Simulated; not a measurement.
As2S3:
```
CELL_PARAMETERS angstrom
      0.00993    -9.09106     0.00000
     -5.92188     0.00000     0.00000
      1.85784     1.59072   -10.94329
ATOMIC_POSITIONS crystal
  As 0.64681 0.56971 0.67764
  As 0.35319 0.43029 0.32236
  As 0.82492 0.12063 0.82271
  As 0.17508 0.87937 0.17729
  As 0.32577 0.57957 0.82460
  As 0.67423 0.42043 0.17540
  As 0.14915 0.03737 0.67668
  As 0.85085 0.96263 0.32332
  S  0.07203 0.04229 0.86352
  S  0.92797 0.95771 0.13648
  S  0.87663 0.44019 0.74576
  S  0.12337 0.55981 0.25424
  S  0.37793 0.21168 0.74817
  S  0.62207 0.78832 0.25183
  S  0.74346 0.90141 0.63613
  S  0.25654 0.09859 0.36387
  S  0.24629 0.68009 0.63710
  S  0.75371 0.31991 0.36290
  S  0.57293 0.68455 0.86572
  S  0.42707 0.31545 0.13428
```

Relaxed with PBE. Special points in fractions of this cell's reciprocal vectors: Γ (0.000, 0.000, 0.000); X (0.500, 0.000, 0.000); Y (0.000, 0.500, 0.000); Z (0.000, 0.000, 0.500); R2 (-0.500, -0.500, 0.500); T2 (0.000, -0.500, 0.500); U2 (-0.500, 0.000, 0.500); V2 (0.500, -0.500, 0.000).

Question: List the band energies nearest the valence-band maximum at these points for plane-wave PAW PBE.

Answer: In eV from the valence-band maximum; about four levels below and three above (degenerate sets whole), none deeper than 8.9 eV; points with the same levels are listed once.

| k | below | above |
|---|---|---|
| Γ | -0.37 -0.35 -0.28 -0.03 | 2.35 2.64 2.68 |
| X | -0.30 -0.29 -0.24 -0.19 | 2.43 2.44 2.56 |
| Y | -0.40 -0.39 -0.12 -0.05 | 2.13 2.25 2.58 |
| Z | -0.40 -0.31 -0.18 -0.12 | 2.39 2.63 2.76 |
| R2 | -0.42 -0.39 -0.38 -0.34 | 2.16 2.44 2.52 |
| T2 | -0.41 -0.39 -0.12 -0.05 | 2.22 2.30 2.54 |
| U2 | -0.32 -0.27 -0.26 -0.25 | 2.43 2.47 2.60 |
| V2 | -0.42 -0.40 -0.39 -0.34 | 2.08 2.37 2.50 |

Space group P-1. The first step of the workflow began from a Materials Project structure, measured or hypothetical; the Crystallography Open Database files this formula in space group No. 2, but the cells were not matched. Its standing as an ambient phase is unchecked. Symmetry was held in the PBE relaxation; whether a distortion lowers the energy is not shown. The volume lies over 15 % above that of the usual cell of this phase: another minimum, or an error of the functional. A crystal of weakly bound layers computed without a dispersion correction: the cell and the soft elastic constants depend strongly on that. Spin–orbit coupling is left out wherever it is not named.

Potentials: the later of the program's two PAW sets.
